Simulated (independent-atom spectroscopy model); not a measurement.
Line intensities are computed for a thin foil, without absorption or detector efficiency. Only a fixed set of main lines is modelled (Kα, Kβ; from Sc Lℓ, Lη, Lα, Lβ1-4,6,15, Lγ1-3; from Gd Mα and Mβ, which are rough), and Siegbahn partners within 80 eV are merged at their weighted mean. Lines under 0.5 % are left out. Conditions: 200 keV beam, spectrum up to 20 keV.

Question: Every element of the compound shows at least one peak. Which elements are present, and in what ratio?

| energy (keV) | relative intensity |
| --- | --- |
| 0.446 | 9.4 |
| 0.454 | 3.1 |
| 0.511 | 37.6 |
| 0.518 | 13.1 |
| 0.590 | 3.3 |
| 1.645 | 84.2 |
| 1.699 | 24.9 |
| 4.950 | 100.0 |
| 5.427 | 13.2 |
| 6.960 | 2.1 |
| 7.893 | 46.4 |
| 8.139 | 0.52 |
| 8.905 | 3.8 |
| 9.023 | 0.50 |
| 9.023 | 19.8 |
| 9.163 | 4.9 |
| 9.346 | 8.0 |
| 10.516 | 3.6 |
| 10.866 | 2.2 |

In this model the signal per atom, relative to the largest, is 0.594 for the peak at 4.950, 1.00 for the peak at 1.645.

Answer: HfV₂. Assignments: 0.446 V Lℓ, 0.454 V Lη, 0.511 V Lα1,2, 0.518 V Lβ1, 0.590 V Lβ3,4, 1.645 Hf Mα1,2, 1.699 Hf Mβ, 4.950 V Kα1,2, 5.427 V Kβ1,3, 6.960 Hf Lℓ, 7.893 Hf Lα1,2, 8.139 Hf Lη, 8.905 Hf Lβ4, 9.023 Hf Lβ6, 9.023 Hf Lβ1, 9.163 Hf Lβ3, 9.346 Hf Lβ2,15, 10.516 Hf Lγ1, 10.866 Hf Lγ2,3. Intensity over signal per atom gives V 100.0/0.594 ≈ 170, Hf 84.2/1.00 ≈ 84, in the ratio 2 : 1.
